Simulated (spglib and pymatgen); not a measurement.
Space group Fd-3m, origin choice 1 (No. 227); a = b = c = 7.6042 Å, α = β = γ = 90.00°

```json
[
 {"atom": "Zr", "site": "8a", "symmetry": "-43m", "x": "0.0000", "y": "0.0000", "z": "0.0000"},
 {"atom": "Mo", "site": "16d", "symmetry": ".-3m", "x": "0.6250", "y": "0.6250", "z": "0.6250"}
]
```

Problem. Which lines does a powder of this crystal give with Ag Kα radiation (λ = 0.560885 Å)?

Solution. Simulated powder pattern, Ag Kα, λ = 0.560885 Å (kinematic, ideal powder, no thermal factors, no anomalous dispersion; the 30 strongest lines at most, above 1 %, up to 2θ = 30°):

| 2θ (°) | I/Imax (%) | hkl |
|---|---|---|
| 7.32 | 7.0 | (111) |
| 11.98 | 24 | (220) |
| 14.05 | 100 | (311) |
| 14.68 | 42 | (222) |
| 16.97 | 5.8 | (400) |
| 18.50 | 1.8 | (331) |
| 20.82 | 11 | (422) |
| 22.10 | 36 | (511)+(333) |
| 24.08 | 33 | (440) |
| 25.21 | 1.3 | (531) |
| 26.98 | 4.8 | (620) |
| 27.99 | 13 | (533) |
| 28.32 | 18 | (622) |
| 29.61 | 1.4 | (444) |

The structure is the DFT-relaxed one (GGA, GGA+U or r2SCAN) of Materials Project entry mp-2049. (spglib and pymatgen; tolerance 0.01 Å.)
